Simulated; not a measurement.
**Mg₅Se and its competing phases**

Computed with DFT PBE, scalar-relativistic, plane waves, PAW. Settings: cutoff 420 eV, Γ-centred meshes spaced at most about 0.3 Å⁻¹, and about 0.25 Å⁻¹ or finer for metals (2π included), Gaussian smearing. No spin polarisation.

Energies over the elements count from the elements' standard structures at the same level, with no fitted energy shifts.

All energies are static (0 K, no zero-point motion). The reference form of Se is held partly by dispersion forces, which this level lacks.

The competitors are the elements and 3 reference phases of this chemical system (from databases or known types: Mg5Se, MgSe, MgSe2), relaxed at the same level; other known phases may be missing.

The candidate was reached from: DyCu5 type (F-43m).

```cif
data_structure
_symmetry_space_group_name_H-M 'P 1'
_symmetry_Int_Tables_number 1
_cell_length_a 5.8446
_cell_length_b 5.8446
_cell_length_c 5.8446
_cell_angle_alpha 60.000
_cell_angle_beta 60.000
_cell_angle_gamma 60.000
_cell_volume 141.17
loop_
_atom_site_label
_atom_site_type_symbol
_atom_site_fract_x
_atom_site_fract_y
_atom_site_fract_z
_atom_site_occupancy
Mg1 Mg 0.62478 0.62478 0.62478 1
Mg2 Mg 0.12565 0.62478 0.62478 1
Mg3 Mg 0.62478 0.62478 0.12565 1
Mg4 Mg 0.62478 0.12565 0.62478 1
Mg5 Mg 0.25000 0.25000 0.25000 1
Se1 Se 0.00000 0.00000 0.00000 1
```

**Question.** Into what would it decompose?

**Answer.** Its formation energy is 0.051 eV/atom. The lowest competing mixture at this composition is this:

| phase | space group | source | share of atoms | ΔE_f (eV/atom) |
| --- | --- | --- | --- | --- |
| Mg | - | element | 0.6667 | -0.0019 |
| MgSe | P6_3mc (No. 186) | Materials Project | 0.3333 | -1.261 |

The lowest database cell of Mg (-0.0019) lies slightly below the reference, hence the non-zero entry.

The mixture lies at -0.422 eV/atom, and the candidate lies 0.47 eV/atom above it. The candidate matches no cell in the subsets of the Crystallography Open Database and the Materials Project at hand. The margin is far too high for a likely synthesis.
